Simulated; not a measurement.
Input:

MoSe₂:
Space group P6₃/mmc (No. 194); a = b = 3.3073 Å, c = 13.1651 Å, α = β = 90.00°, γ = 120.00°

```tsv
atom	site	symmetry	x	y	z
Mo	2c	-6m2	0.3333	0.6667	0.2500
Se	4f	3m.	0.6667	0.3333	0.1243
```

This is the r²SCAN+D4-relaxed structure.

**Question.** All from DFT-r²SCAN+D4 with PAW potentials, unless another level is named. Predict the Young's modulus.

**Answer.** 79.9 GPa.

**Question.** Next, the highest zone-centre frequency (without LO–TO term)?

**Answer.** 355 cm⁻¹.

Space group P6_3/mmc. The r²SCAN+D4 relaxation kept the symmetry of its start; of distortions, only those at the zone centre were tested. The run is not spin-polarised.

Potentials: the earlier of the program's two PAW sets.
